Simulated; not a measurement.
Ni3N:
Space group P6₃22 (No. 182); a = 4.5473 Å, b = 4.5473 Å, c = 4.2362 Å, α = 90.00°, β = 90.00°, γ = 120.00°

```
atom  site  symmetry       x       y       z
----  ----  --------  ------  ------  ------
Ni      6g       .2.  0.0000  0.3291  0.0000
N       2c       3.2  0.3333  0.6667  0.2500
```

This is the PBEsol-relaxed structure.

Question: All from PBEsol (plane waves, PAW), unless another level is named. Estimate the electronic character.

Answer: metallic (no gap).

Question: And the formation energy from the elements (no fitted shifts)?

Answer: -0.046 eV/atom.

Question: Predict the density of states at the Fermi level.

Answer: 0.57 states/eV per atom (mean over ±0.08 eV).

Space group P6_322. The first step of the workflow began from a Materials Project structure, measured or hypothetical; the Crystallography Open Database copy checked does not list it. Whether it is the stable phase at ambient conditions was not checked. Symmetry was held in the PBEsol relaxation; its stability against distortions is not shown here. No spin polarisation was allowed. The references are the lowest solids computed at this level, not always the standard phases (solids in place of the gases).

Potentials: the later of the program's two PAW sets.
